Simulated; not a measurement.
CsCdF₃:
```xyz
5
Lattice="4.4616 0.0000 0.0000 0.0000 4.4616 0.0000 0.0000 0.0000 4.4616" Properties=species:S:1:pos:R:3 pbc="T T T"
Cs     0.0000     0.0000     0.0000
Cd     2.2308     2.2308     2.2308
F      0.0000     2.2308     2.2308
F      2.2308     0.0000     2.2308
F      2.2308     2.2308     0.0000
```

Cartesian axes are those of the cell as given.

### Question
Give the high-frequency dielectric tensor and the Born effective charge tensors of the independent atoms from DFPT, PBEsol in a plane-wave PAW code.

### Answer

ε∞:
```
2.71  0.00  0.00
0.00  2.71  0.00
0.00  0.00  2.71
```
Z* of atom 1 (Cs), rows: field, columns: displacement, in e:
```
1.36  0.00  0.00
0.00  1.36  0.00
0.00  0.00  1.36
```
Z* of atom 2 (Cd), rows: field, columns: displacement, in e:
```
2.46  0.00  0.00
0.00  2.46  0.00
0.00  0.00  2.46
```
Z* of atom 3 (F), rows: field, columns: displacement, in e:
```
-1.76   0.00   0.00
 0.00  -1.03   0.00
 0.00   0.00  -1.03
```

Static charges for comparison (Bader): Cs1 +0.90, Cd2 +1.42, F3 -0.77 e. Born charges measure polarisation by displacement and can exceed these by far.

Space group Pm-3m (cubic perovskite). The workflow started from a Materials Project entry (that database holds measured and hypothetical structures alike); the Crystallography Open Database copy checked does not list it. Whether it is the stable phase at ambient conditions was not checked. The PBEsol relaxation kept the symmetry of its start; its stability against distortions is not shown here. Spin–orbit coupling is left out wherever it is not named.

Potentials: the later of the program's two PAW sets.
